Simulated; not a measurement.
Task: Rb2PdF6 in space group Fm-3m (No. 225; Rb on 8c, Pd on 4a, F on 24e) is relaxed with plane-wave PAW LDA. What lattice parameters of the conventional cell result?

Result: a = 8.236 Å.

Task: Give the free coordinates with the occupied sites.

Result: In one choice of origin and axes:

```tsv
atom	site	symmetry	x	y	z
Rb	8c	-43m	0.2500	0.2500	0.2500
Pd	4a	m-3m	0.0000	0.0000	0.0000
F	24e	4m.m	0.0000	0.0000	0.2304
```

Task: Is it a metal or does it have a gap at this level?

Result: A gap of 2.28 eV.

The workflow started from a Materials Project entry (that database holds measured and hypothetical structures alike); the Crystallography Open Database files this formula in space group No. 225, but the cells were not matched. Its standing as an ambient phase is unchecked. The LDA relaxation kept the symmetry of its start; phonons on a q-mesh show no instability. No spin polarisation was allowed. Spin–orbit coupling is left out wherever it is not named.

Potentials: the later of the program's two PAW sets.
